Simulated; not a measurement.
# ThTe₂ in the fluorite structure

Method: PBEsol, scalar-relativistic; no spin polarisation; PAW, 420 eV, 8×8×8 k-mesh, Gaussian smearing of 0.05 eV; PAW files: the program's generated set soft_2.

```yaml
crystal:
  lattice:
    - [0.00000, 3.71746, 3.71746]
    - [3.71746, 0.00000, 3.71746]
    - [3.71746, 3.71746, 0.00000]
  atoms:
    - { symbol: Th, position: [0.00000, 0.00000, 0.00000] }
    - { symbol: Te, position: [0.25000, 0.25000, 0.25000] }
    - { symbol: Te, position: [0.75000, 0.75000, 0.75000] }
```

The cell came from substitution into a structure type; whether the compound takes it is for experiment to say.

The cell above was scaled in volume, its shape and atoms being fixed by the lattice's symmetry. Energies are counted from the cell above.

Cell and atoms are those of this level's equilibrium.

| V (Å³/atom) | ΔE (meV/atom) | P (GPa) | gap on the mesh (eV) |
| --- | --- | --- | --- |
| 32.88 | 11.2 | 2.7 | 0.67 |
| 33.56 | 2.7 | 1.3 | 0.69 |
| 34.25 | 0.0 | 0.0 | 0.71 |
| 34.93 | 2.6 | -1.2 | 0.73 |
| 35.62 | 10.0 | -2.3 | 0.75 |

**Question.** What do the points give for the equilibrium volume, the bulk modulus and its pressure derivative (third-order Birch–Murnaghan)?

**Answer.** V0 = 34.24 Å³/atom, B0 = 62 GPa, B0′ = 4.1.

B0·V0 = 61.9 GPa × 34.24 Å³ = 13.24 eV/atom sets the scale: near the minimum ΔE ≈ ½ B0 V0 x², with x = V/V0 − 1, and a pressure of 0.6 GPa squeezes the volume by about 1 %. At the ends of the curve: x = −4.0 % predicts 10.5 meV/atom and the run gives 11.2; x = +4.0 % predicts 10.7 meV/atom and the run gives 10.0. The curve is steeper than the parabola on the compressed side and flatter on the expanded side: the bulk modulus rises with pressure.

Kohn–Sham gaps of semilocal functionals lie under measured ones, often by a third or more. These numbers lack spin–orbit coupling.

Cost: 5 of the runs behind this (PBEsol single point; inputs of 3 atoms) took 2.2 to 7.7 s of wall time each (median 2.2 s), on 4 threads (processor not recorded). The program was a development build.
